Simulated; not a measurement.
An input:

Input:
```yaml
crystal:
  lattice:
    - [2.7351589155, 0.0, 0.0]
    - [0.0, 3.2860777761, 0.0]
    - [-1.3527540126, 0.0, 3.9888370318]
  atoms:
    - { symbol: Ga, position: [0.8613944514, 0.25, 0.2327046491] }
    - { symbol: Ga, position: [0.1386055486, 0.75, 0.7672953509] }
kpoints:
  mp_grid: { grid: [12, 9, 8] }
  band_path:
    path:
      - [[0.0, 0.0, 0.0], [0.0, 0.5, 0.0], [0.0, 0.5, 0.5], [0.0, 0.0, 0.5], [0.0, 0.0, 0.0], [-0.5, 0.0, 0.5], [-0.5, 0.5, 0.5], [0.0, 0.5, 0.0], [-0.5, 0.5, 0.0], [-0.5, 0.0, 0.0], [0.0, 0.0, 0.0]]  # Γ-Z-D-B-Γ-A-E-Z-C_2-Y_2-Γ
    npoints: 7
basis: { xc_grid: 2 }
hamiltonian:
  xc: pbesol
  pseudopotentials: { paw: { folder: ./paw }, kind: paw_fr }
magnetization: { noncollinear: true, spin_orbit: true }
scf:
  n_extra_bands: 12
  convergence: { dr2_threshold: 0.0000000001 }
  occupations: { method: gaussian, width: 0.05 }
output: { eigenvalues: true }
```

Problem. How many symmetry operations and irreducible k-points will the run report?

Solution. 4 operations, 250 of 864 k-points.

Problem. With a cutoff of 420 eV, how many plane waves at Γ?

Solution. 683.

It took about 50 core-seconds (a rough figure) on shared server cores.

Space group P2_1/m. The first step of the workflow began from a Materials Project structure, measured or hypothetical; the Crystallography Open Database files this formula in space group No. 63, but the cells were not matched. It is not the phase usual at ambient conditions (space group No. 64). The cell lies within 0.15 Å of space group Cmcm, so the lower symmetry may be a remainder of the relaxation. The cell keeps a stress of up to 0.2 GPa. Symmetry was held in the PBEsol relaxation; of distortions, only those at the zone centre were tested.

Potentials: the earlier of the program's two PAW sets. The files were generated under PBE; for other functionals the program regenerates the frozen cores, and for LDA and PBEsol the local potential too.

The program is a plane-wave DFT code.
